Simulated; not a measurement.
Task: Monolayer V$_{2}$NS$_{2}$ (M2XT2 MXene (fcc sites)-type, C2/m in the vacuum cell, 10 atoms) is relaxed with plane-wave PAW r²SCAN+D4. What in-plane lattice and thickness result?

Result: a = 3.092 Å, b = 5.295 Å; 5.21 Å between the outermost nuclei.

Electronic character: metallic. Work function: 5.63 eV. Magnetic order: antiferromagnetic. Net moment: 0.00 μB per atom. Bader charges: S -0.73, V +1.59, N -1.70 e.

The layer was typed in or built on a layer type; whether it exists free-standing was not checked. Symmetry was held in the r²SCAN+D4 relaxation, as lowered by the spin order; whether a distortion lowers the energy is not shown. Magnetic state: antiferromagnetic in a doubled cell, the lowest of four starting orders compared before the final relaxation (the other three, one of them ferromagnetic, lost their moments), not a proven ground state. Other orbital occupations within this spin state were not tried. No Hubbard U is applied. The compound may be a true metal, but semilocal functionals without U, or a wrong spin order, can also close a gap.

Potentials: the later of the program's two PAW sets.
